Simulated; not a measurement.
The start is a randomly generated symmetric cell of ZrRu (space group No. 129). The structure is fully relaxed (lattice and positions, P = 0) with PBEsol (plane waves to 420 eV, PAW, scalar-relativistic). The first steps use a coarse 6×6×13 k-mesh.

Starting cell:
```
CELL_PARAMETERS angstrom
      5.74095     0.00000     0.00000
      0.00000     5.74095     0.00000
      0.00000     0.00000     2.44263
ATOMIC_POSITIONS crystal
  Ru 0.50000 0.00000 0.54888
  Ru 0.00000 0.50000 0.45112
  Zr 0.00000 0.00000 0.50000
  Zr 0.50000 0.50000 0.50000
```

**Question.** Does the structure survive the relaxation? Give the final space group.

**Answer.** The space group goes from P4/nmm (No. 129) to Pm-3m (No. 221); the end is CsCl type, with 2 atoms in the primitive cell.

**Question.** How much energy is released per atom?

**Answer.** About 1.5 eV/atom.

**Question.** How does the volume change?

**Answer.** -16.1 %, from 20.13 to 16.88 Å³/atom.

**Question.** Write out the relaxed structure.

**Answer.** 
Space group Pm-3m (No. 221); a = b = c = 3.2319 Å, α = β = γ = 90.00°

```json
[
 {"atom": "Ru", "site": "1b", "symmetry": "m-3m", "x": "0.5000", "y": "0.5000", "z": "0.5000"},
 {"atom": "Zr", "site": "1a", "symmetry": "m-3m", "x": "0.0000", "y": "0.0000", "z": "0.0000"}
]
```

Final values are on a 14×14×14 k-mesh of the relaxed cell. The start holds a very short contact (Ru–Ru 2.44 Å). No spin polarisation in the result.

The run could not lose the symmetry of its start.
